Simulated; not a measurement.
Input file for the program:

Input:
```yaml
crystal:
  lattice:
    - [3.1410005528, 0.0, 0.0]
    - [0.0, 3.1410005528, 0.0]
    - [0.0, 0.0, 3.1410005528]
  atoms:
    - { symbol: Pt, position: [0.0, 0.0, 0.0] }
    - { symbol: Ti, position: [0.5, 0.5, 0.5] }
kpoints:
  mp_grid: { grid: [13, 13, 13] }
  band_path:
    path:
      - [[0.0, 0.0, 0.0], [0.0, 0.5, 0.0], [0.5, 0.5, 0.0], [0.0, 0.0, 0.0], [0.5, 0.5, 0.5], [0.0, 0.5, 0.0]]  # Γ-X-M-Γ-R-X
      - [[0.5, 0.5, 0.5], [0.5, 0.5, 0.0]]  # R-M
    npoints: 18
basis: { xc_grid: 2 }
hamiltonian:
  xc: pbesol
  pseudopotentials: { kind: paw }
scf:
  n_extra_bands: 8
  convergence: { dr2_threshold: 0.0000000001 }
  occupations: { method: gaussian, width: 0.1 }
checkpoint: { write: metal.run }
output:
  forces: true
  stress: true
  eigenvalues: true
  cutoff_correction: 700 eV
  dos:
    e_range: [-15.0, 12.0]
    de: 0.05
    nscf_kmesh: { grid: [20, 20, 20] }
    projected: { site_lists: { cell: [Pt, Ti] } }
```

Output (shortened):

```
Pseudopotential: Pt, paw, valence charge 18
Pseudopotential: Ti, paw, valence charge 12
Functional definition: PBEsol
Crystal: 2 atoms, lattice volume = 30.989 Å³
Basis set: ecut = 420 eV, 619 PW (Γ), exchange–correlation on 48×48×48 points (8 copies of the dense FFT grid, shifted against one another)
Bands: 23, of which v1, the nominal top of the filled ones, is band 15 counted from 1 (14 counted from 0)
Symmetry: 48 space group operations
Space group: Pm-3m (ITA 221), of the structure as read, at distance tolerance 3.1e-5 Å
k-points: 84 of 2197
SCF iter   1: F=—  HF=-14859.297650 eV  |F-HF|=—  |Δ(HF+E_count)|=         —  Δρ=1.04e-2  dr2=3.06e-2  ethr=1.77e-3  ⟨swp⟩=4.8  Hψ=7465  notcnv=0  defer=5
preconditioner: auto → none
SCF iter   2: F=—  HF=-14859.293010 eV  |F-HF|=—  |Δ(HF+E_count)|=   4.64e-3  Δρ=6.36e-3  dr2=1.32e-2  ethr=1.02e-4  ⟨swp⟩=2.0  Hψ=2966  notcnv=0  defer=25
SCF iter   3: F=—  HF=-14859.289853 eV  |F-HF|=—  |Δ(HF+E_count)|=   3.16e-3  Δρ=6.44e-4  dr2=1.17e-4  ethr=4.41e-5  ⟨swp⟩=2.7  Hψ=3123  notcnv=0  defer=25
SCF iter   4: F=—  HF=-14859.289823 eV  |F-HF|=—  |Δ(HF+E_count)|=   2.98e-5  Δρ=1.43e-4  dr2=4.40e-6  ethr=3.90e-7  ⟨swp⟩=2.1  Hψ=2531  notcnv=0  defer=25
SCF iter   5: F=—  HF=-14859.289826 eV  |F-HF|=—  |Δ(HF+E_count)|=   2.95e-6  Δρ=1.42e-5  dr2=1.78e-8  ethr=1.47e-8  ⟨swp⟩=2.2  Hψ=2621  notcnv=0  defer=25
SCF iter   6: F=—  HF=-14859.289825 eV  |F-HF|=—  |Δ(HF+E_count)|=   4.60e-7  Δρ=1.18e-6  dr2=1.67e-10  ethr=5.94e-11  ⟨swp⟩=2.1  Hψ=2901  notcnv=0  defer=26
SCF iter   7: F=-14859.289825 eV  HF=-14859.289825 eV  |F-HF|=1.09e-11  |Δ(HF+E_count)|=  8.73e-11  Δρ=7.64e-8  dr2=1.09e-12  ethr=1.00e-12  ⟨swp⟩=7.1  Hψ=6761  notcnv=0
SCF 1 converged in 7 iterations: F = -14859.289825 eV  dr2 = 1.09e-12
NSCF: frozen V_eff on 110 k-points
NSCF: frozen V_eff on 286 k-points
SCF converged after 7 iterations
Free energy (F): -14859.289825 eV
Harris-Foulkes:  -14859.289825 eV  (|F-HF|=1.09e-11)
Internal energy: -14859.275185 eV  (E = F + TS)
E sigma→0 (E₀):  -14859.282505 eV
Entropy (-TS):   -0.014641 eV (-7.320 meV/atom)
Estimated correction to a cutoff of 700 eV: -0.003053 eV
Fermi energy:    19.316500 eV
--- Per-component energies (eV) ---
  E_band       = -306.250711
  E_kinetic    = 911.740450
  E_local      = -2352.906162  (includes V_loc(G=0)·N_el)
  E_nonlocal   = 210.243478
  E_hartree    = 906.230053
  E_xc         = -358.705695
  E_vxc        = -426.095457  (∫ρ·V_xc dr)
  E_paw        = -10338.481516  (= ΣΔE_a)
  E_vpaw       = -461.693467  (= ΣTr[D̂ρ^β])
  E_aug_tail   = 0.000294  (compensation charges beyond the density's cutoff)
  E_ewald      = -3837.822452
  E_core_change = 0.426365  (= ΣΔE_core)
  E_smearing   = -0.014641  (= −TS)
  E_closure    =  0.000000  (closes the sum)
  Σ components = -14859.289825   (vs F -14859.289825, Δ=0.00e0)
  [band-id]    e_kinetic+e_local+e_nonlocal+2·e_hartree+e_vxc+e_vpaw+e_augmentation_tail = -306.250758   (vs E_band -306.250711, Δ=-4.66e-5)
--- Forces (eV/Å), atoms counted from 1 ---
  atom   1  Pt     0.00000000     0.00000000     0.00000000
  atom   2  Ti     0.00000000     0.00000000     0.00000000
  max |Σ_I F_I| component: 0.0 eV/Å
--- Stress (GPa, compression-positive) ---
       -0.000002       0.000000       0.000000
        0.000000      -0.000002       0.000000
        0.000000       0.000000      -0.000002
  P = ⅓ Tr σ =  0.0000 GPa ( 0.000 kbar)
--- Band table (eV; the first three rows and the last of 84) ---
  k-point 0: bands = ["-79.6388", "-37.9981", "-33.7956", "-33.7956", "-33.7956", "-14.2587", "-14.2587", "-14.2587", "10.3613", "13.3850", "13.3850", "16.2032", "16.2032", "16.2032", "19.9831", "19.9831", "21.6826", "21.6826", "21.6826", "26.9620", …
  k-point 1: bands = ["-79.6387", "-37.9975", "-33.7985", "-33.7953", "-33.7953", "-14.2702", "-14.2584", "-14.2584", "10.4786", "13.4316", "13.4634", "16.1773", "16.1773", "16.2321", "19.8922", "20.0135", "21.4802", "21.4802", "21.6328", "26.4449", …
  k-point 2: bands = ["-79.6385", "-37.9959", "-33.8066", "-33.7944", "-33.7944", "-14.3019", "-14.2573", "-14.2573", "10.8199", "13.5670", "13.6885", "16.1069", "16.1069", "16.3147", "19.6354", "20.0837", "21.0065", "21.0065", "21.4926", "25.2507", …
  k-point 83: bands = ["-79.6340", "-37.9489", "-33.8445", "-33.8444", "-33.8444", "-14.4101", "-14.4101", "-14.4094", "14.3456", "14.3976", "14.3976", "17.0336", "17.0336", "17.0969", "18.0785", "18.0785", "21.6123", "21.6123", "23.6053", "27.0424", …
```

Cost: roughly 17 core-seconds on shared cores.

The workflow started from an entry of the Crystallography Open Database (COD). Its standing as an ambient phase is unchecked. Symmetry was held in the PBEsol relaxation. At this level the phase is mechanically unstable. No spin polarisation was allowed. Scalar-relativistic: spin–orbit coupling is off unless named, which matters more the heavier the elements.

Potentials: the later of the program's two PAW sets.

The program is a plane-wave DFT code.
